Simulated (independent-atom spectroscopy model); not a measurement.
Simulated ion backscattering from a thin film (Rutherford cross sections with L'Ecuyer screening, mean atomic weights, no energy loss or resonances); ideal resolution, and atoms about as light as the ion give no peak. Conditions: 0.1 MeV ¹H ions, scattering angle 165°.

Question: Which composition gives this spectrum?

```
energy (keV)  relative intensity
        86.3                 1.4
        93.5                50.1
        97.7               100.0
```

In this model the signal per atom, relative to the largest, is 0.0416 for the peak at 86.3, 0.188 for the peak at 93.5, 1.00 for the peak at 97.7.

A. Er₃AlNi₈
B. ErAlNi
C. ErAl₂Ni
D. ErAl₃Ni₂

Answer: A. Assignments: 86.3 Al, 93.5 Ni, 97.7 Er. Intensity over signal per atom gives Al 1.4/0.0416 ≈ 33, Ni 50.1/0.188 ≈ 270, Er 100.0/1.00 ≈ 100, in the ratio 1 : 8 : 3.
